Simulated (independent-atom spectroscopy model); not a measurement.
Calculated for a thin film: kinematic factor at the mean atomic weight, Rutherford cross section in the laboratory frame with L'Ecuyer screening, area = atoms × cross section. Energy loss, isotope splitting and nuclear resonances are left out, resolution is ideal, and atoms about as light as the ion give no peak. Conditions: 1.5 MeV ⁴He ions, scattering angle 150°.

Problem. Which composition gives this spectrum?

| energy (keV) | relative intensity |
| --- | --- |
| 350 | 0.18 |
| 1383 | 100.0 |

In this model the signal per atom, relative to the largest, is 0.00360 for the peak at 350, 1.00 for the peak at 1383.

A. B₂W
B. BW₂
C. BW
D. B₅W₂

Solution. B. Assignments: 350 B, 1383 W. Intensity over signal per atom gives B 0.18/0.00360 ≈ 50, W 100.0/1.00 ≈ 100, in the ratio 1 : 2.
